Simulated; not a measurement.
A: hypothetical Ag (diamond), a = 6.2178 Å, b = 6.2178 Å, c = 6.2178 Å, α = 90.00°, β = 90.00°, γ = 90.00°
B: hypothetical Co (simple cubic), a = b = c = 2.3407 Å, α = β = γ = 90.00°
C: ZrO2 (fluorite), a = 5.116 Å, b = 5.116 Å, c = 5.116 Å, α = 90.00°, β = 90.00°, γ = 90.00°
D: ZnSe (zinc blende), a = 5.7330 Å, b = 5.7330 Å, c = 5.7330 Å, α = 90.00°, β = 90.00°, γ = 90.00°
E: CsPbBr₃ (cubic perovskite), a = 6.0031 Å, b = 6.0031 Å, c = 6.0031 Å, α = 90.00°, β = 90.00°, γ = 90.00°

Scan: energy against volume (even scaling of the relaxed cell, symmetry kept). All come from one method, each on a k mesh of its own. Ag was placed on the diamond prototype; in this space group it isn't among the measured cells at hand, so it is a hypothetical phase, unless it forms under other conditions; the measured ambient cells at hand have space group No. 225. All were relaxed with their symmetry unable to fall. Co was placed on the given prototype; in this space group it isn't among the measured cells at hand, so it is a hypothetical phase, unless it forms under other conditions; the measured ambient cells at hand have space group No. 194 or 225. Relaxed Co ends ferromagnetic. Spin-orbit coupling is left out. This is a high-temperature form of CsPbBr3. This is a high-temperature form of ZrO2. ZrO2 is run without spin polarisation. Other magnetic orders were not checked, so this need not be the ground state. (This holds for the magnetic or f-shell members.)

Task: Rank these by bulk modulus (fitted) (highest first), as PBE (plane waves to 420 eV, PAW, scalar-relativistic) gives it.

Result: C (236 GPa), B (139 GPa), D (56.6 GPa), A (30.2 GPa), E (18.5 GPa)

(Under strain, the slope of the energy per volume gives the stress and its curvature an elastic modulus.)
